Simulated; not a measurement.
With the unnamed program at the PBE level (PAW), K₃Sb in the cubic phase (Fm-3m; K on 4b, K on 8c, Sb on 4a) relaxes to a = 8.556 Å. K on 4b has 6 nearest neighbours from 4.28 Å (octahedral); K on 8c has 4 nearest neighbours from 3.70 Å (tetrahedral). Against the elements it lies at -0.39 eV/atom, with no fitted shifts.

It is gapped at this level: 0.67 eV (direct). The valence maximum lies at Γ and the conduction minimum at Γ. The electron mass is 0.11 mₑ (isotropic).

The bulk modulus is 13.1 GPa.

The workflow started from a Materials Project entry (that database holds measured and hypothetical structures alike); the Crystallography Open Database files this formula in space group No. 225, but the cells were not matched. Whether it is the stable phase at ambient conditions was not checked. Symmetry was held in the PBE relaxation; its stability against distortions is not shown here. The references are the lowest solids computed at this level, not always the standard phases. Scalar-relativistic: spin–orbit coupling is off unless named, which matters more the heavier the elements.

Potentials: the later of the program's two PAW sets.
